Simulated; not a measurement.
A plane-wave DFT run (scalar-relativistic PAW potentials unless the input names others): input and command.

```yaml
crystal:
  lattice:
    - [0.0, 4.7515601377, 4.7515601377]
    - [4.7515601377, 0.0, 4.7515601377]
    - [4.7515601377, 4.7515601377, 0.0]
  atoms:
    - { symbol: K, position: [0.75, 0.75, 0.75] }
    - { symbol: K, position: [0.25, 0.25, 0.25] }
    - { symbol: Rb, position: [0.5, 0.5, 0.5] }
    - { symbol: "Y", position: [0.0, 0.0, 0.0] }
    - { symbol: F, position: [0.7739530281, 0.2260469719, 0.2260469719] }
    - { symbol: F, position: [0.2260469719, 0.2260469719, 0.7739530281] }
    - { symbol: F, position: [0.2260469719, 0.7739530281, 0.7739530281] }
    - { symbol: F, position: [0.2260469719, 0.7739530281, 0.2260469719] }
    - { symbol: F, position: [0.7739530281, 0.2260469719, 0.7739530281] }
    - { symbol: F, position: [0.7739530281, 0.7739530281, 0.2260469719] }
basis:
  ecutwfc: "80 eV"
kpoints:
  mp_grid: { grid: [4, 4, 4] }
hamiltonian:
  xc: pbesol
scf:
  occupations: { method: gaussian, width: 0.05 }
  max_iter: 80
output:
  forces: true
  eigenvalues: true
  stress: true
```

```bash
dft run input.yaml --threads 2 --pin off --max-ram 5120MiB --backend cpu --events-out ev --progress --plain --runs-dir out
```

Abridged log:
```
Basis set: ecut = 80 eV, 339 PW (Γ), exchange–correlation on 40×40×40 points (8 copies of the dense FFT grid, shifted against one another)
Bands: 50, of which v1, the nominal top of the filled ones, is band 40 counted from 1 (39 counted from 0)
Symmetry: 48 space group operations
k-points: 8 of 64
SCF iter   1: F=—  HF=-14379.799512 eV  |F-HF|=—  |Δ(HF+E_count)|=         —  Δρ=7.36e-1  dr2=8.46e2  ethr=1.77e-3  ⟨swp⟩=11.4  Hψ=1989  notcnv=0  defer=4
SCF iter   2: F=—  HF=-13936.980356 eV  |F-HF|=—  |Δ(HF+E_count)|=    4.43e2  Δρ=5.44e-2  dr2=8.04e0  ethr=1.77e-3  ⟨swp⟩=5.4  Hψ=1703  notcnv=0  defer=31
SCF iter   3: F=—  HF=-13936.298130 eV  |F-HF|=—  |Δ(HF+E_count)|=   6.82e-1  Δρ=1.82e-2  dr2=7.83e-1  ethr=1.77e-3  ⟨swp⟩=4.0  Hψ=873  notcnv=0  defer=31
automatic band count: iteration 3 solves 49 bands in place of 50: the levels show a gap, and the empty bands left out lie too high to hold charge; the band table lists the bands solved (type scf.n_extra_bands for more)
SCF iter   4: F=—  HF=-13936.448618 eV  |F-HF|=—  |Δ(HF+E_count)|=   1.50e-1  Δρ=3.05e-3  dr2=3.40e-2  ethr=9.79e-4  ⟨swp⟩=2.5  Hψ=666  notcnv=0  defer=16
automatic band count: iteration 4 solves 47 bands in place of 49: the levels show a gap, and the empty bands left out lie too high to hold charge; the band table lists the bands solved (type scf.n_extra_bands for more)
SCF iter   5: F=—  HF=-13936.442543 eV  |F-HF|=—  |Δ(HF+E_count)|=   6.07e-3  Δρ=7.03e-4  dr2=6.96e-4  ethr=4.25e-5  ⟨swp⟩=2.1  Hψ=577  notcnv=0  defer=22
SCF iter   6: F=—  HF=-13936.442690 eV  |F-HF|=—  |Δ(HF+E_count)|=   1.47e-4  Δρ=5.13e-5  dr2=6.82e-6  ethr=8.69e-7  ⟨swp⟩=2.1  Hψ=532  notcnv=0  defer=14
automatic band count: iteration 6 solves 46 bands in place of 47: the levels show a gap, and the empty bands left out lie too high to hold charge; the band table lists the bands solved (type scf.n_extra_bands for more)
SCF iter   7: F=—  HF=-13936.481076 eV  |F-HF|=—  |Δ(HF+E_count)|=   3.84e-2  Δρ=6.26e-5  dr2=1.14e-5  ethr=8.53e-9  ⟨swp⟩=3.0  Hψ=821  notcnv=0  defer=14
SCF iter   8: F=—  HF=-13936.481074 eV  |F-HF|=—  |Δ(HF+E_count)|=   2.54e-6  Δρ=3.24e-5  dr2=3.30e-6  ethr=8.53e-9  ⟨swp⟩=2.5  Hψ=464  notcnv=0  defer=14
SCF iter   9: F=-13936.481073 eV  HF=-13936.481073 eV  |F-HF|=1.40e-9  |Δ(HF+E_count)|=   1.11e-6  Δρ=7.65e-7  dr2=2.69e-9  ethr=1.25e-10  ⟨swp⟩=10.9  Hψ=1738  notcnv=0
SCF 1 converged in 9 iterations: F = -13936.481073 eV  dr2 = 2.69e-9
SCF converged after 9 iterations
Free energy (F): -13936.481073 eV
Harris-Foulkes:  -13936.481073 eV  (|F-HF|=1.40e-9)
Internal energy: -13936.481073 eV  (E = F + TS)
E sigma→0 (E₀):  -13936.481073 eV
Fermi energy:    4.849650 eV
--- Forces (eV/Å), atoms counted from 1 ---
  atom   1  K      0.00000000     0.00000000     0.00000000
  atom   2  K      0.00000000     0.00000000     0.00000000
  atom   3  Rb     0.00000000     0.00000000     0.00000000
  atom   4  Y      0.00000000     0.00000000     0.00000000
  atom   5  F     -2.26227348     0.00000000     0.00000000
  atom   6  F      0.00000000     0.00000000    -2.26227348
  atom   7  F      2.26227348     0.00000000     0.00000000
  atom   8  F      0.00000000    -2.26227348     0.00000000
  atom   9  F      0.00000000     2.26227348     0.00000000
  atom  10  F      0.00000000     0.00000000     2.26227348
--- Stress (GPa, compression-positive) ---
      -26.079219       0.000000       0.000000
        0.000000     -26.079219       0.000000
        0.000000       0.000000     -26.079219
  P = ⅓ Tr σ = -26.0792 GPa (-260.792 kbar)
```

What should be changed?

The fault is a cutoff far too low (basis.ecutwfc: 420 → "80 eV", the first being the value of the sound run). Setting it back cures it. The log, from which this was withheld above, says: «Warning: basis.ecutwfc = 80 eV is below the records' recommended 420 eV, and the density's cutoff is lower with it unless basis.ecutrho_ratio is high enough to keep the records' density cutoff: compare with a run at a higher cutoff» The run converged all the same, with an energy at zero smearing 92.6 eV/atom above the reference's, pressure -26.08 GPa, largest force 2.262 eV/Å, gap on the mesh 3.95 eV, so convergence alone doesn't show that an input is right. A reference run from the same start on usual settings converged with pressure 0.00 GPa, largest force 0.001 eV/Å, gap on the mesh 5.60 eV.

The run took 1.9 s on 2 threads of Intel(R) Xeon(R) Processor @ 2.50GHz (Skylake/Cascade Lake), on a shared host, peak memory 0.32 GiB.